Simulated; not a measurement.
SrN2:
```xyz
3
Lattice="-1.8844 1.8844 3.1075 1.8844 -1.8844 3.1075 1.8844 1.8844 -3.1075" Properties=species:S:1:pos:R:3 pbc="T T T"
Sr     0.0000     0.0000     0.0000
N      0.0000     0.0000     3.7298
N      0.0000     0.0000     2.4853
```

Relaxed with PBEsol in a plane-wave PAW code. Indices refer to the conventional cell of I4/mmm, a = b = 3.7688 Å, c = 6.2151 Å, α = β = γ = 90.00°.

Question: Simulate the powder diffraction pattern (Co Kα, λ = 1.79026 Å; lines above 1 %) up to 2θ = 90°.

Answer: Simulated powder pattern, Co Kα, λ = 1.79026 Å (kinematic, ideal powder, no thermal factors, no anomalous dispersion; the 30 strongest lines at most, above 1 %, up to 2θ = 90°):

```
2θ (°)  d (Å)  I/Imax (%)    hkl
------  -----  ----------  -----
32.25   3.223         100  (101)
33.48   3.108          51  (002)
39.25   2.665          96  (110)
52.53   2.023          57  (112)
56.72   1.884          31  (200)
59.08   1.815          40  (103)
66.77   1.627          30  (211)
67.50   1.611          27  (202)
70.35   1.554         3.3  (004)
83.65   1.342         8.9  (114)
84.41   1.332         9.6  (220)
86.42   1.307          28  (213)
```

The first step of the workflow began from a Materials Project structure, measured or hypothetical; the Crystallography Open Database copy checked does not list it. Whether it is the stable phase at ambient conditions was not checked. The PBEsol relaxation kept the symmetry of its start; whether a distortion lowers the energy is not shown.

Potentials: the later of the program's two PAW sets.
